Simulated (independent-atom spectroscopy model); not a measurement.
## X-ray reflectivity of La / MgO / Pd / C / Si

Simulated: specular X-ray reflectivity by Parratt recursion with Névot-Croce roughness and Henke factors; no beam divergence or background; θ is the grazing angle of incidence, not 2θ. Photon energy 8047.8 eV; layers from the top.

```
layer  density (g/cm³)  thickness (nm)  roughness of its top (nm)
   La             6.11            2.47                       0.42
  MgO             3.38            28.4                       0.37
   Pd            10.69            9.26                       0.42
    C             2.05            6.93                       0.97
   Si             2.33       substrate                       0.98
```

```
θ (°)  log₁₀ R
 0.07    -0.03
 0.09    -0.04
 0.11    -0.04
 0.13    -0.05
 0.15    -0.06
 0.17    -0.08
 0.19    -0.09
 0.21    -0.10
 0.23    -0.12
 0.25    -0.15
 0.27    -0.21
 0.29    -0.58
 0.31    -0.20
 0.33    -0.25
 0.35    -0.40
 0.37    -0.35
 0.39    -0.26
 0.41    -0.33
 0.43    -0.49
 0.45    -0.69
 0.47    -0.62
 0.49    -0.59
 0.51    -0.73
 0.53    -1.09
 0.55    -1.70
 0.57    -1.62
 0.59    -1.48
 0.61    -1.61
 0.63    -1.93
 0.65    -2.11
 0.67    -2.18
 0.69    -2.61
 0.71    -4.04
 0.73    -2.25
 0.75    -1.82
 0.77    -1.72
 0.79    -1.87
 0.81    -2.33
 0.83    -2.97
 0.85    -2.34
 0.87    -2.02
 0.89    -1.99
 0.91    -2.19
 0.93    -2.70
 0.95    -4.47
 0.97    -3.21
 0.99    -2.76
 1.01    -2.67
 1.03    -2.73
 1.05    -2.81
 1.07    -2.94
 1.09    -3.23
 1.11    -4.06
 1.13    -3.81
 1.15    -3.06
 1.17    -2.78
 1.19    -2.74
 1.21    -2.93
 1.23    -3.43
 1.25    -4.64
```

The reflectivity stays below one half from 0.41° on. Away from its ends the grid shows 8 minima deeper than 0.02 in log₁₀ R, and log₁₀ R is -4.6 at 1.25°.
